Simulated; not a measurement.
SiO$_{2}$:
```
SiO2
1.0
    2.46567    -4.41072     0.00000
    2.46567     4.41072     0.00000
    0.00000     0.00000     8.20512
Si O
4 8
Cartesian
  2.91478   1.44544   0.51560
  2.01655  -1.44544   4.61816
  2.91478  -1.44544   7.68952
  2.01655   1.44544   3.58696
  1.67559   1.92562   7.80497
  3.25575  -1.92562   3.70241
  1.67559  -1.92562   0.40015
  3.25575   1.92562   4.50271
  2.46567  -1.36045   6.15384
  2.46567   1.36045   2.05128
  1.52113   0.00000   4.10256
  3.41021   0.00000   0.00000
```

Relaxed with r²SCAN. Independent-particle spectrum: no excitons, no local fields, no scissors shift; 0.1 eV broadening; ε₁ of the summed bands alone.

Question: Tabulate the dielectric function from plane-wave PAW r²SCAN.

Answer: 

| E (eV) | ε₁ xx | ε₂ xx | ε₁ yy | ε₂ yy | ε₁ zz | ε₂ zz |
|---|---|---|---|---|---|---|
| 0.0 | 2.05 | 0.00 | 2.05 | 0.00 | 2.06 | 0.00 |
| 0.3 | 2.05 | 0.00 | 2.05 | 0.00 | 2.06 | 0.00 |
| 0.6 | 2.06 | 0.00 | 2.05 | 0.00 | 2.06 | 0.00 |
| 0.9 | 2.06 | 0.00 | 2.05 | 0.00 | 2.07 | 0.00 |
| 1.2 | 2.06 | 0.00 | 2.06 | 0.00 | 2.07 | 0.00 |
| 1.5 | 2.07 | 0.00 | 2.06 | 0.00 | 2.08 | 0.00 |
| 1.8 | 2.07 | 0.00 | 2.07 | 0.00 | 2.08 | 0.00 |
| 2.1 | 2.08 | 0.00 | 2.07 | 0.00 | 2.09 | 0.00 |
| 2.4 | 2.09 | 0.00 | 2.08 | 0.00 | 2.10 | 0.00 |
| 2.7 | 2.10 | 0.00 | 2.09 | 0.00 | 2.11 | 0.00 |
| 3.0 | 2.11 | 0.00 | 2.10 | 0.00 | 2.12 | 0.00 |
| 3.3 | 2.13 | 0.00 | 2.12 | 0.00 | 2.14 | 0.00 |
| 3.6 | 2.14 | 0.00 | 2.13 | 0.00 | 2.15 | 0.00 |
| 3.9 | 2.16 | 0.00 | 2.15 | 0.00 | 2.17 | 0.00 |
| 4.2 | 2.18 | 0.00 | 2.17 | 0.00 | 2.19 | 0.00 |
| 4.5 | 2.20 | 0.00 | 2.19 | 0.00 | 2.21 | 0.00 |
| 4.8 | 2.23 | 0.00 | 2.21 | 0.00 | 2.24 | 0.00 |
| 5.1 | 2.25 | 0.00 | 2.24 | 0.00 | 2.27 | 0.00 |
| 5.4 | 2.28 | 0.00 | 2.27 | 0.00 | 2.30 | 0.00 |
| 5.7 | 2.32 | 0.00 | 2.31 | 0.00 | 2.33 | 0.00 |
| 6.0 | 2.36 | 0.00 | 2.35 | 0.00 | 2.38 | 0.00 |
| 6.3 | 2.41 | 0.00 | 2.40 | 0.00 | 2.42 | 0.00 |
| 6.6 | 2.46 | 0.00 | 2.45 | 0.00 | 2.48 | 0.00 |
| 6.9 | 2.53 | 0.00 | 2.52 | 0.00 | 2.55 | 0.00 |
| 7.2 | 2.61 | 0.01 | 2.60 | 0.01 | 2.64 | 0.01 |
| 7.5 | 2.72 | 0.01 | 2.70 | 0.01 | 2.74 | 0.01 |
| 7.8 | 2.86 | 0.02 | 2.84 | 0.02 | 2.88 | 0.03 |
| 8.1 | 3.12 | 0.08 | 3.10 | 0.10 | 3.12 | 0.10 |
| 8.4 | 3.22 | 0.38 | 3.17 | 0.38 | 3.25 | 0.36 |
| 8.7 | 3.24 | 0.54 | 3.19 | 0.53 | 3.28 | 0.54 |
| 9.0 | 3.29 | 0.67 | 3.22 | 0.66 | 3.34 | 0.68 |
| 9.3 | 3.38 | 0.81 | 3.28 | 0.79 | 3.42 | 0.83 |
| 9.6 | 3.52 | 1.01 | 3.35 | 0.96 | 3.54 | 1.04 |
| 9.9 | 3.76 | 1.30 | 3.44 | 1.12 | 3.68 | 1.28 |
| 10.2 | 3.68 | 2.36 | 3.77 | 1.59 | 4.04 | 2.03 |
| 10.5 | 2.87 | 2.57 | 3.25 | 2.05 | 3.24 | 2.94 |
| 10.8 | 2.35 | 2.40 | 3.31 | 2.41 | 2.62 | 2.66 |
| 11.1 | 2.02 | 2.28 | 2.48 | 3.01 | 2.13 | 3.15 |
| 11.4 | 2.11 | 1.99 | 1.86 | 2.46 | 1.59 | 2.26 |
| 11.7 | 1.93 | 2.00 | 1.61 | 2.15 | 1.21 | 2.21 |
| 12.0 | 1.73 | 1.97 | 2.14 | 1.89 | 1.46 | 1.72 |

With all bands, ε∞ without local fields is 2.20 (xx), 2.19 (yy), 2.21 (zz).

Space group C222_1. The first step of the workflow began from a Materials Project structure, measured or hypothetical; the Crystallography Open Database files this formula in space group No. 20, but the cells were not matched. It is not the phase usual at ambient conditions (space group No. 92, 152, 154). Symmetry was held in the r²SCAN relaxation; whether a distortion lowers the energy is not shown.

Potentials: the later of the program's two PAW sets.
